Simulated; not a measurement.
Ba₂TaBiO₆ (space group Fm-3m)

```yaml
crystal:
  lattice:
    - [0.00000, 4.24834, 4.24834]
    - [4.24834, 0.00000, 4.24834]
    - [4.24834, 4.24834, 0.00000]
  atoms:
    - { symbol: Ba, position: [0.25000, 0.25000, 0.25000] }
    - { symbol: Ba, position: [0.75000, 0.75000, 0.75000] }
    - { symbol: Ta, position: [0.50000, 0.50000, 0.50000] }
    - { symbol: Bi, position: [0.00000, 0.00000, 0.00000] }
    - { symbol: O, position: [0.26862, 0.73138, 0.73138] }
    - { symbol: O, position: [0.73138, 0.26862, 0.26862] }
    - { symbol: O, position: [0.73138, 0.26862, 0.73138] }
    - { symbol: O, position: [0.26862, 0.73138, 0.26862] }
    - { symbol: O, position: [0.73138, 0.73138, 0.26862] }
    - { symbol: O, position: [0.26862, 0.26862, 0.73138] }
```

A phonon eigenvector at Γ is frozen into this cell: atom i moves by Q times the vector below, so Q is the largest atomic displacement, in Å. The cell is held. It is one choice among 3 degenerate patterns.

```tsv
atom	x	y	z
O5	0.000	0.000	-1.000
O6	0.000	0.000	-1.000
O7	0.000	0.000	1.000
O8	0.000	0.000	1.000
```

Atoms not listed stay in place.

The numbers are results of LDA (plane waves to 420 eV, PAW, scalar-relativistic), not measurements. k mesh 7×7×7 (Γ-centred), Fermi-Dirac smearing 0.05 eV. The energy includes the smearing's −TS. Ba2TaBiO6 is run without spin polarisation. Ba2TaBiO6 was relaxed with its symmetry unable to fall, and the undisplaced structure is a saddle at this level: other phonons at Γ are imaginary (down to 152i cm⁻¹). Spin-orbit coupling is left out, though Bi and Ta are heavy. This structure of Ba2TaBiO6 comes from the Materials Project and wasn't matched to a measured cell, so whether it has been observed is unchecked. ΔE is measured from the undisplaced structure.

### Question
Give the computed ΔE (meV/cell) at Q (Å) = -0.100, -0.067, -0.033, -0.017, 0.017, 0.050, 0.067, 0.100.

### Answer
```json
[
 {"Q (Å)": "-0.100", "ΔE (meV/cell)": "11.0"},
 {"Q (Å)": "-0.067", "ΔE (meV/cell)": "4.5"},
 {"Q (Å)": "-0.033", "ΔE (meV/cell)": "1.1"},
 {"Q (Å)": "-0.017", "ΔE (meV/cell)": "0.3"},
 {"Q (Å)": "0.017", "ΔE (meV/cell)": "0.3"},
 {"Q (Å)": "0.050", "ΔE (meV/cell)": "2.4"},
 {"Q (Å)": "0.067", "ΔE (meV/cell)": "4.5"},
 {"Q (Å)": "0.100", "ΔE (meV/cell)": "11.0"}
]
```

(A displaced cell: forces are minus the slopes of the energy, force constants its curvatures, and phonons follow from these.)
